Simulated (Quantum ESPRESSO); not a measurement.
## Quadrupole interaction in CaTiF$_{6}$ (changed cell)

```
CaTiF6
1.0
    2.94137     1.69820     4.68555
   -2.94137     1.69820     4.68555
    0.00000    -3.39640     4.68555
Ca Ti F
1 1 6
Direct
  0.50000   0.50000   0.50000
  0.00000   0.00000   0.00000
  0.77209   0.77209   0.22511
  0.22791   0.22791   0.77489
  0.22511   0.77209   0.77209
  0.77489   0.22791   0.22791
  0.77209   0.22511   0.77209
  0.22791   0.77489   0.22791
```
The cell was made here from a computed Materials Project entry: strained by -2 % along the unique axis and by +1 % across it, atoms relaxed (PBE without dispersion, pw.x of a modified build of Quantum ESPRESSO, symmetry kept). The parent is CaTiF6 in R-3m; whether this form has been observed was not checked. Stability against distortions was not tested. The run has no spin polarisation.

Computed: field gradients by PBE PAW (JTH datasets; density from pw.x of Quantum ESPRESSO, gradients reconstructed from it by a script), 22.5 Ha, k-mesh 5×5×5 through Γ.

```csv
site,site symmetry,Vzz (a.u.),η_Q,∣C_Q∣ (MHz)
Ca (atom 1),-3m,0.057,0.00,0.55 (⁴³Ca)
Ti (atom 2),-3m,0.022,0.00,1.58 (⁴⁷Ti)
"F (atoms 3, 4, 5, 6, 7, 8)",m,0.652,0.01,–
```

Quadrupole moments taken as inputs (sizes, barn, from the tables of PySCF and pymatgen): ⁴³Ca 0.0408, ⁴⁷Ti 0.302.

Principal values are ordered |Vxx| ≤ |Vyy| ≤ |Vzz|, η = (Vxx − Vyy)/Vzz, and C_Q = eQVzz/h is given by its size. Cores are frozen. Against all-electron runs on small test molecules, this scheme's |Vzz| missed by −6 to +4 % (−29 % in KF) on F. Ca, Ti had no test against all-electron runs.
